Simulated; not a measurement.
The cell whose phonons are given is a generated cell of Ru: the first start was made by placing the elements on the sites of a structure type, and the end was not matched to a known phase here, so it may be hypothetical. Known forms of Ru include space group No. 194.

Phonons of a relaxed structure of Ru by density-functional perturbation theory (low response-accuracy setting, no LO–TO term) at Γ and zone-boundary points with q components 0 or ½ of the primitive reciprocal vectors. Level of theory: PBE (plane waves to 420 eV, PAW, scalar-relativistic). Γ-centred k-mesh 14×14×18, Fermi–Dirac smearing 0.05 eV. The values are rounded to 5 cm⁻¹; in metals and narrow-gap cells they move by 10 % and more with mesh and smearing.

```xyz
3
Lattice="4.2657 0.0000 0.0000 -2.1328 3.6942 0.0000 0.0000 0.0000 2.6862" Properties=species:S:1:pos:R:3 pbc="T T T"
Ru     0.0000     0.0000     0.0000
Ru     0.0000     2.4628     1.3431
Ru     2.1328     1.2314     1.3431
```

Space group P6/mmm (No. 191).

**Question.** Are there soft modes? Where, and how strong?

**Answer.** Weak imaginary modes at A (0, 0, ½) (15i cm⁻¹) and L (½, 0, ½) (10i cm⁻¹); modes this soft may be artefacts of the k-mesh, the smearing or the low response accuracy.

**Question.** Give the phonon wavenumbers.

**Answer.** 
```csv
q,wavenumbers (cm⁻¹; i marks imaginary)
Γ,"0 (×3), 145 (×2), 160, 210, 260 (×2)"
"M (½, 0, 0)","95, 115, 120, 130, 145, 180 (×2), 240, 255"
"A (0, 0, ½)","15i, 80 (×2), 120 (×2), 190, 220, 245 (×2)"
"L (½, 0, ½)","10i, 100 (×2), 110, 185, 200, 215, 240, 250"
```

**Question.** The atoms are displaced along the most unstable mode at A (0, 0, ½) (largest move 0.15 Å) and cell and atoms are relaxed. What results?

**Answer.** The pattern moves Ru by 1.00 (largest amplitude of each element, relative to the largest of all) and doubles the cell along c to 6 atoms, with the space-group type still P6/mmm (No. 191). On relaxation it relaxes back to the parent, P6/mmm (No. 191); volume 0.0 %.

No spin polarisation in the result.
